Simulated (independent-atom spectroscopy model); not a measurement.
Electron backscattering and penetration of EuSi

Material: EuSi, density 5.935 g/cm³ (from a DFT-relaxed cell). Simulated by single-scattering Monte Carlo in a thick homogeneous target (6000 tracks per energy, so values carry statistical noise): Dirac partial-wave elastic cross sections of free atoms and continuous slowing down by the Joy-Luo formula, without straggling or secondary electrons. Tracks are followed down to 3 % of the beam energy or 100 eV, whichever is larger.

Input settings:

```yaml
task: "sem"
elements: ["Eu", "Si"]
counts: [1, 1]
density: 5.935   # g/cm^3
beam_energy: [3, 20, 50]   # keV
tilt: 0   # deg
```

Beam tilt 0° from the normal.

| beam (keV) | backscatter coefficient | mean exit energy / beam energy | depth holding 99 % of tracks (nm) | median deposition depth (nm) | radius holding 90 % of exits (nm) |
| --- | --- | --- | --- | --- | --- |
| 3 | 0.37 | 0.73 | 92 | 27 | 42 |
| 20 | 0.41 | 0.74 | 1600 | 470 | 830 |
| 50 | 0.43 | 0.75 | 7000 | 2100 | 3800 |

Run: 2.4 s of CPU time on 1 thread of Intel(R) Xeon(R) Processor @ 2.60GHz (shared host), peak memory 0.87 GiB.
